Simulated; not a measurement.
Scan of one atom of the cell for SiSe2 (SiS2 type, space group Ibam)

Starting cell, SiSe$_{2}$ (SiS2 type, space group Ibam):

```
SiSe2
1.0
   -3.30744     5.63456     2.96628
    3.30744    -5.63456     2.96628
    3.30744     5.63456    -2.96628
Se Si
4 2
Cartesian
  2.05619   4.39667   0.00000
 -2.05619   4.39667   2.96628
  5.36364   1.23789   0.00000
  1.25125   1.23789   2.96628
  0.00000   0.00000   1.48314
  0.00000   0.00000   4.44942
```

In each cell atom 4 (Se, nearest neighbour Si at 2.302 Å; its periodic images, 5.9 Å or more away, move with it) moves by s·(-0.544, -0.538, -0.644) (towards the nearest neighbour), the rest being held.

These are PBE (plane waves to 420 eV, PAW, scalar-relativistic) values and carry that method's errors. k mesh 6×6×6 (Γ-centred), Fermi-Dirac smearing 0.05 eV. Energies are smeared free energies. Stress and pressure are positive under compression. F∥ is the force on the atom along that direction. F⊥ is the part of the force across the line. SiSe2 was relaxed with its symmetry unable to fall. SiSe2 is known in this structure type, built of chains of edge-sharing tetrahedra. PBE without a dispersion correction leaves the chains too far apart, so this cell is larger than the measured one. ΔE is measured from the undisplaced structure.

```csv
s (Å),ΔE (meV/cell),|F⊥| (eV/Å),F∥ (eV/Å),P (GPa)
-0.230,252,0.644,1.932,-1.30
-0.184,170,0.524,1.663,-1.10
-0.138,100,0.399,1.344,-0.87
-0.092,47,0.270,0.967,-0.61
-0.046,12,0.136,0.523,-0.32
0.000,0,0.001,0.000,0.00
0.046,14,0.139,-0.617,0.37
0.092,58,0.279,-1.344,0.78
0.138,139,0.419,-2.201,1.25
0.184,263,0.558,-3.212,1.78
0.230,438,0.696,-4.403,2.38
```

Read from the data:

| Property | Value |
|---|---|
| Energy at s = 0.230 Å | 438 meV/cell |
| Force along the line at s = -0.230 Å | 1.93 eV/Å |
| Symmetry of the curve | not even: the positive side lies higher at ±0.230 Å |
| Shape of the curve | a single well with its minimum at or next to zero displacement |
| Force constant k = d²E/ds² at s = 0 (finite differences) | 12.3 eV/Å² |
| Harmonic estimate at the end of the scan | ½ks² = 326 meV/cell against the computed 438 meV/cell, so the well is stiffer than harmonic there |

(For displaced atoms, the force is minus the slope of the energy, and its curvature is a force constant, which sets phonon frequencies.)
